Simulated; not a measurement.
With DFT-PBE with PAW potentials, AlN in the rock salt structure (Fm-3m) relaxes to a = 4.070 Å. Al has 6 nearest neighbours from 2.03 Å (octahedral); N has 6 nearest neighbours from 2.03 Å (octahedral). Against the elements it lies at -1.19 eV/atom, with no fitted shifts.

The Kohn–Sham gap is 4.44 eV (indirect). The valence maximum lies at Γ and the conduction minimum at X (3 equivalent valleys). Electrons at the band edge weigh 0.33, 0.33, 0.58 mₑ (principal values).

The bulk modulus is 251 GPa.

This is a known high-pressure phase of the composition, computed here at zero pressure and temperature. Symmetry was held in the PBE relaxation; its stability against distortions is not shown here. The references are the lowest solids computed at this level, not always the standard phases (solids in place of the gases).

Potentials: the earlier of the program's two PAW sets.
